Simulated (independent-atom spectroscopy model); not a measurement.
**Angle-resolved photoemission from 5.9 nm CuO on Si**

Calculated: angle-resolved photoelectron peak ratio of a uniform film on a substrate, with effective attenuation lengths from TPP-2M inelastic mean free paths (nominal band gaps) corrected for elastic scattering by the single-scattering albedo, Dirac-Hartree-Slater cross sections, magic-angle geometry in the dipole approximation. Angles are from the surface normal. Film CuO (5.95 g/cm³) on Si (2.33 g/cm³), photon energy 1253.6 eV, peaks Cu 2p3/2 (film) and Si 2s (substrate).

Attenuation lengths: 0.638 nm for the film peak in the film, 1.70 nm for the substrate peak in the film and 2.33 nm in the substrate.

The ratio is R = R∞·[1 − exp(−d/(L_f cos θ))]/exp(−d/(L_s cos θ)), with L_f and L_s the first two lengths and R∞ = 4.558 the ratio of the bulk signals, which holds the third.

```tsv
emission angle (°)	film/substrate ratio
0	146
10	154
20	182
30	249
```
